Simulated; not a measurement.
With PBE (plane waves, PAW), AlAs in the wurtzite structure (P6_3mc) relaxes to a = 4.042 Å, c = 6.642 Å. Al has 4 nearest neighbours from 2.48 Å (tetrahedral); As has 4 nearest neighbours from 2.48 Å (tetrahedral). Against the elements it lies at -0.48 eV/atom, with no fitted shifts.

The Kohn–Sham gap is 1.69 eV (smallest direct gap 1.70 eV). The valence maximum lies at Γ and the conduction minimum on the L–M line, 26 % of the way from L (6 equivalent valleys). The electron mass is 0.19, 0.23, 2.7 mₑ (principal values).

An equation-of-state fit gives a bulk modulus of 67.0 GPa.

The first step of the workflow began from a Materials Project structure, measured or hypothetical; the Crystallography Open Database copy checked does not list it. It is not the phase usual at ambient conditions (space group No. 216). The cell was relaxed with PBE under the symmetry of its start; its stability against distortions is not shown here. The references are the lowest solids computed at this level, not always the standard phases. Spin–orbit coupling is left out wherever it is not named.

Potentials: the later of the program's two PAW sets.
